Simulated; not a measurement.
AlGaSb₂:
```
CELL_PARAMETERS angstrom
      2.16940     1.25251     7.08265
     -2.16940     1.25251     7.08265
      0.00000    -2.50501     7.08265
ATOMIC_POSITIONS crystal
  Al 0.99985 0.99985 0.99985
  Ga 0.50006 0.50006 0.50006
  Sb 0.12540 0.12540 0.12540
  Sb 0.62471 0.62471 0.62471
```

Relaxed with PBEsol. Special points in fractions of this cell's reciprocal vectors: Γ (0.000, 0.000, 0.000); T (0.500, 0.500, 0.500); H2 (0.812, 0.188, 0.500); H0 (0.500, -0.188, 0.188); L (0.500, 0.000, 0.000); S0 (0.344, -0.344, 0.000); S2 (0.656, 0.000, 0.344); F (0.500, 0.000, 0.500).

Q: List the band energies nearest the valence-band maximum at these points for PBEsol with spin–orbit coupling in a plane-wave PAW code.

A: In eV from the valence-band maximum; about four levels below and three above (degenerate sets whole), none deeper than 8.9 eV; points with the same levels are listed once.

| k | below | above |
|---|---|---|
| Γ | -0.04 -0.04 0.00 0.00 | 0.10 0.10 1.09 1.09 |
| T | -0.74 -0.74 -0.55 -0.55 | 0.66 0.66 1.36 1.36 |
| H2 | -2.17 -2.17 -2.10 -2.08 | 1.50 1.56 1.92 |
| L | -2.09 -2.09 -2.00 -2.00 | 1.40 1.40 1.55 1.55 |
| S0 | -2.37 -2.24 -2.05 -2.03 | 1.40 1.41 2.62 |
| F | -1.46 -1.46 -1.06 -1.06 | 0.40 0.40 0.93 0.93 |

Space group R3m. The first step of the workflow began from a Materials Project structure, measured or hypothetical; the Crystallography Open Database copy checked does not list it. With Al and Ga taken as one species the cell has the higher symmetry F-43m, so it may be an ordered model of a mixed-site phase. Whether it is the stable phase at ambient conditions was not checked. The cell was relaxed with PBEsol under the symmetry of its start; of distortions, only those at the zone centre were tested.

Potentials: the later of the program's two PAW sets.
